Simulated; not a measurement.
Task: MgRh (CsCl type, Pm-3m) is relaxed with PBE in a plane-wave PAW code. What lattice parameters of the conventional cell result?

Result: a = 3.122 Å.

The workflow started from an entry of the Crystallography Open Database (COD). Its standing as an ambient phase is unchecked. Symmetry was held in the PBE relaxation; whether a distortion lowers the energy is not shown. No spin polarisation was allowed.

Potentials: the later of the program's two PAW sets.
